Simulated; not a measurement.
TaRe3 (I4/mmm), relaxed with PBE (plane waves, PAW): a = 3.978 Å, b = 3.978 Å, c = 7.987 Å, α = 90.00°, β = 90.00°, γ = 90.00°.

| Quantity | Result |
|---|---|
| ΔH_f (eV/atom) | 0.09 |
| B₀ by P(V) fit (GPa) | 307 |

### Question
The same phase is relaxed and computed with PBEsol in the same code. What are the cell and these values now?

### Answer
a = 3.9417 Å, b = 3.9417 Å, c = 7.9050 Å, α = 90.00°, β = 90.00°, γ = 90.00°.

ΔH_f (eV/atom): 0.10
B₀ by P(V) fit (GPa): 329

Constructed cells (a structure type filled with these elements, in neither database checked): TaRe3, I4/mmm (Re on 2b, Re on 4d, Ta on 2a). All cells were relaxed under the symmetry of their starts (and spin orders); stability against distortions was not tested throughout. Named crystals with no word on spin ran without spin polarisation. Scalar-relativistic: spin–orbit coupling is off unless named, which matters more the heavier the elements.

Potentials: the earlier of the program's two PAW sets. The files were generated under PBE; for other functionals the program regenerates the frozen cores, and for LDA and PBEsol the local potential too.

The program is a plane-wave DFT code.

Formation energies count from the lowest solids of the elements computed at the same level, not from gases.
